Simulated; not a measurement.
Is this Li3ZrN2 stable against decomposition?

Level of theory: DFT PBE, scalar-relativistic, plane waves, PAW. All cells share a 420 eV cutoff and Γ-centred k meshes spaced at most about 0.3 Å⁻¹ (about 0.25 or finer for metals, 2π included). No spin polarisation.

The zero of energy is the elements' standard structures at the same level (N₂ as a molecule); no fitted shifts are applied.

Temperature and zero-point effects are left out.

The competitors are the elements and 7 reference phases of this chemical system (from databases or known types: Li2ZrN2, Li3N, LiZr2N3, Zr2N, Zr3N2, Zr3N4, ZrN), relaxed at the same level; other known phases may be missing.

The candidate was reached from: Fe2SbTe3 type (Pm).

```
CELL_PARAMETERS angstrom
4.84343 0.00000 0.00000
0.00000 3.39212 0.00000
-0.05352 0.00000 4.85792
ATOMIC_POSITIONS crystal
Li 0.20360 0.50000 0.77347
Li 0.66672 0.00000 0.69898
Li 0.32248 0.00000 0.32180
Zr 0.82522 0.50000 0.21011
N 0.50641 0.50000 0.47608
N 0.97557 0.00000 0.01956
```

Problem. Into what would it decompose?

Solution. Its formation energy is -0.626 eV/atom. The lowest competing mixture at this composition is this:

```
  phase      space group             source  share of atoms  ΔE_f (eV/atom)
     Li                -            element          0.1667         -0.0036
Li2ZrN2  P-3m1 (No. 164)  Materials Project          0.8333          -1.135
```

The lowest database cell of Li (-0.0036) lies slightly below the reference, hence the non-zero entry.

The mixture lies at -0.946 eV/atom, and the candidate lies 0.32 eV/atom above it. The candidate matches no cell in the subsets of the Crystallography Open Database and the Materials Project at hand. The margin is far too high for a likely synthesis.
